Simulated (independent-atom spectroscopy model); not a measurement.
Simulated: refractive index n = 1 − δ + i β from Henke atomic scattering factors, independent atoms; the tables cover 30 eV to 30 keV.

The intended calculation: Th₂ScB₆C₃, density 7.435 g/cm³, photon energy 6930.3 eV.

Question: This was typed. What does the program do?

```yaml
formula: Th2ScB6C3
density: 7435   # g/cm3
photon_energy: 6930.3   # eV
```

Answer: It runs and returns δ = 2.544e-02, β = 3.722e-03. The density was typed in kg/m³, 1000 times too large, and δ and β scale with it. The sound input gives δ = 2.544e-05 and β = 3.722e-06.
